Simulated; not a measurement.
Total density of states per atom from DFT-PBEsol with PAW potentials, in 0.25 eV bins, energy from the Fermi level:

```json
[
 {"E (eV)": "-7.85", "states/eV/atom": "0.53"},
 {"E (eV)": "-7.60", "states/eV/atom": "0.32"},
 {"E (eV)": "-7.35", "states/eV/atom": "0.22"},
 {"E (eV)": "-7.10", "states/eV/atom": "0.12"},
 {"E (eV)": "-6.85", "states/eV/atom": "0.11"},
 {"E (eV)": "-6.60", "states/eV/atom": "0.12"},
 {"E (eV)": "-6.35", "states/eV/atom": "0.14"},
 {"E (eV)": "-6.10", "states/eV/atom": "0.27"},
 {"E (eV)": "-5.85", "states/eV/atom": "0.68"},
 {"E (eV)": "-5.60", "states/eV/atom": "0.70"},
 {"E (eV)": "-5.35", "states/eV/atom": "1.49"},
 {"E (eV)": "-5.10", "states/eV/atom": "1.14"},
 {"E (eV)": "-4.85", "states/eV/atom": "0.73"},
 {"E (eV)": "-4.60", "states/eV/atom": "0.60"},
 {"E (eV)": "-4.35", "states/eV/atom": "0.59"},
 {"E (eV)": "-4.10", "states/eV/atom": "0.73"},
 {"E (eV)": "-3.85", "states/eV/atom": "0.81"},
 {"E (eV)": "-3.60", "states/eV/atom": "0.63"},
 {"E (eV)": "-3.35", "states/eV/atom": "1.24"},
 {"E (eV)": "-3.10", "states/eV/atom": "1.10"},
 {"E (eV)": "-2.85", "states/eV/atom": "0.71"},
 {"E (eV)": "-2.60", "states/eV/atom": "0.80"},
 {"E (eV)": "-2.35", "states/eV/atom": "0.72"},
 {"E (eV)": "-2.10", "states/eV/atom": "0.52"},
 {"E (eV)": "-1.85", "states/eV/atom": "1.16"},
 {"E (eV)": "-1.60", "states/eV/atom": "0.93"},
 {"E (eV)": "-1.35", "states/eV/atom": "1.18"},
 {"E (eV)": "-1.10", "states/eV/atom": "0.55"},
 {"E (eV)": "-0.85", "states/eV/atom": "0.45"},
 {"E (eV)": "-0.60", "states/eV/atom": "0.43"},
 {"E (eV)": "-0.35", "states/eV/atom": "0.55"},
 {"E (eV)": "-0.10", "states/eV/atom": "1.13"},
 {"E (eV)": "0.15", "states/eV/atom": "0.81"},
 {"E (eV)": "0.40", "states/eV/atom": "0.71"},
 {"E (eV)": "0.65", "states/eV/atom": "0.99"},
 {"E (eV)": "0.90", "states/eV/atom": "0.92"},
 {"E (eV)": "1.15", "states/eV/atom": "0.31"},
 {"E (eV)": "1.40", "states/eV/atom": "0.21"},
 {"E (eV)": "1.65", "states/eV/atom": "0.12"},
 {"E (eV)": "1.90", "states/eV/atom": "0.25"},
 {"E (eV)": "2.15", "states/eV/atom": "0.29"},
 {"E (eV)": "2.40", "states/eV/atom": "0.50"},
 {"E (eV)": "2.65", "states/eV/atom": "0.62"},
 {"E (eV)": "2.90", "states/eV/atom": "0.46"},
 {"E (eV)": "3.15", "states/eV/atom": "0.48"},
 {"E (eV)": "3.40", "states/eV/atom": "0.41"},
 {"E (eV)": "3.65", "states/eV/atom": "0.38"},
 {"E (eV)": "3.90", "states/eV/atom": "0.53"},
 {"E (eV)": "4.15", "states/eV/atom": "0.38"},
 {"E (eV)": "4.40", "states/eV/atom": "0.26"},
 {"E (eV)": "4.65", "states/eV/atom": "0.13"}
]
```

Problem. Which of these materials gives this?
A. GaIr3N, anti-perovskite
B. IrRh, R-3m (Ir on 3a, Rh on 3b)
C. WN, NiAs type
D. GaAs, wurtzite

Solution. A, GaIr3N, anti-perovskite. Within 0.5 eV of the Fermi level: Ir 5d 78 %, N 2p 8 %, Ga 4s 5 %. Projections are on Löwdin-orthogonalised atomic valence shells; empty p or d shells of many metals are not among them.

Space group Pm-3m (anti-perovskite). The start of the workflow was typed in or built on a structure type; neither database checked (COD, Materials Project) lists it. Its standing as an ambient phase is unchecked. Symmetry was held in the PBEsol relaxation. At this level the phase is dynamically unstable (imaginary phonons). The workflow began spin-polarised and lost its moments. The volume moved by 17 % from the start of the relaxation. Its formation energy is positive at this level, so the cell may be metastable or incomplete. Spin–orbit coupling is left out wherever it is not named.

Potentials: the later of the program's two PAW sets.
